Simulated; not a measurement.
CF4 on a (001) slab of Ru (P6_3/mmc (No. 194)), 4 planes, outer planes Ru (top) and Ru (bottom), 1 a cell of 25.2 Å², relaxed and still whole (its atoms last):

```xyz
21
Lattice="5.3952 0.0000 0.0000 -2.6976 4.6724 0.0000 0.0000 0.0000 26.5871" Properties=species:S:1:pos:R:3 pbc="T T T"
Ru    1.3488    0.7787    8.0000
Ru    0.0000    3.1149    8.0000
Ru    4.0464    0.7787    8.0000
Ru    2.6976    3.1149    8.0000
Ru    0.0000    1.5575   10.1329
Ru   -1.3488    3.8936   10.1329
Ru    2.6976    1.5575   10.1329
Ru    1.3488    3.8936   10.1329
Ru    1.3486    0.7779   12.2783
Ru   -0.0005    3.1150   12.2784
Ru    4.0461    0.7783   12.2788
Ru    2.6980    3.1145   12.2780
Ru    0.0015    1.5587   14.3447
Ru   -1.3484    3.8934   14.3454
Ru    2.6958    1.5578   14.3450
Ru    1.3490    3.8912   14.3447
F    -1.2279    0.7623   19.6989
C    -1.2592    0.7543   18.3623
F    -0.8863   -0.4503   17.9165
F    -2.5017    1.0206   17.9458
F    -0.4205    1.6840   17.8923
```

These are results of an electronic-structure code, DFT PBE+D3(BJ), scalar-relativistic, plane waves, PAW, not measurements. Plane waves to 420 eV, a k mesh through Γ of 4×4×1 on the computed 21-atom cell and Gaussian smearing (0.10 eV); no spin polarisation. A dipole correction removes the field between periodic images along c.

It binds with 0.20 eV a molecule against the clean slab and the free molecule (no zero-point or thermal terms); its shortest contact is F–Ru 3.58 Å. Take first-order desorption with no barrier to adsorption, no reaction on the face and an assumed prefactor of 10^13 s⁻¹.

(1) How long does a molecule stay at 573 K?

(2) Where does its peak lie in a desorption experiment heated at 5 K/s?

(3) Is this physisorption or chemisorption?

Spin polarisation was left out, and a magnetic state may lie lower.

Answers

(1) τ = ν⁻¹·exp(E/k_BT) with k_BT = 0.0494 eV: E/k_BT = 4.1, so τ ≈ 6×10^-12 s. At about one hit a site a second (10⁻⁶ mbar) the coverage is near τ × 1 s⁻¹, so a layer needs more than atmospheric pressure.

(2) The peak obeys E/(k_B·T_p²) = (ν/β)·exp(−E/k_BT_p). Solving gives T_p ≈ 79 K (E/k_BT_p = 29.3). An error of 0.1 eV in E moves it by about 40 K, and larger molecules have larger prefactors, which lowers it.

(3) The tightest contact, F–Ru 3.57 Å, is 1.76 times the sum of covalent radii, and deformation and lateral interaction add up to -0.04 eV; about 0.01 e cross the plane between them. This is physisorption.

Wall-clock times, where recorded: PBE+D3(BJ) single point (3 runs, 5 to 21 atoms), 1.7 to 16 s each on 8 threads; PBE+D3(BJ) cell relaxation (2 atoms), 14 s on 4 threads; PBE+D3(BJ) relaxation (4 runs, 5 to 21 atoms), 12 s to 7.3 min each on 4 to 8 threads. They ran on various Arm Neoverse and Intel Xeon processors. Launch command of the longest: `dft run input.yaml --threads 8 --pin off --max-ram 20480MiB --backend cpu --events-out ev --progress --plain --runs-dir out`. This isn't a like-for-like benchmark. The hosts were shared, so the times are rough. The program was a development build.
